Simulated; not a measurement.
LaN:
Space group P6₃mc (No. 186); a = b = 4.1010 Å, c = 5.7197 Å, α = β = 90.00°, γ = 120.00°

```json
[
 {"atom": "La", "site": "2b", "symmetry": "3m.", "x": "0.6667", "y": "0.3333", "z": "0.4927"},
 {"atom": "N", "site": "2b", "symmetry": "3m.", "x": "0.3333", "y": "0.6667", "z": "0.4173"}
]
```

Relaxed at zero pressure with LDA in a plane-wave PAW code.

**Question.** The volume is raised by 9 % and shape and atoms relax at that volume. What pressure results, and how do the axes share the change?

**Answer.** -6.8 GPa; a 0.7 %, b 0.7 %, c 7.4 %; the energy rises by 42 meV/atom.

**Question.** The gap sampled on the k-mesh is 0.95 eV before. And after?

**Answer.** 0.99 eV.

**Question.** Give the new structure.

**Answer.** 
Space group P6₃mc (No. 186); a = 4.131 Å, b = 4.131 Å, c = 6.144 Å, α = 90.00°, β = 90.00°, γ = 120.00°

```tsv
atom	site	symmetry	x	y	z
La	2b	3m.	0.3333	0.6667	0.0042
N	2b	3m.	0.3333	0.6667	0.4058
```

The phase is kept; no other phase was compared at this pressure.

Space group P6_3mc. The first step of the workflow began from a Materials Project structure, measured or hypothetical; the Crystallography Open Database copy checked does not list it. COD files the formula under space group No. 225, so this cell is another polymorph or a model. Its standing as an ambient phase is unchecked. Symmetry was held in the LDA relaxation; phonons on a q-mesh show no instability. Scalar-relativistic: spin–orbit coupling is off unless named, which matters more the heavier the elements.

Potentials: the later of the program's two PAW sets.
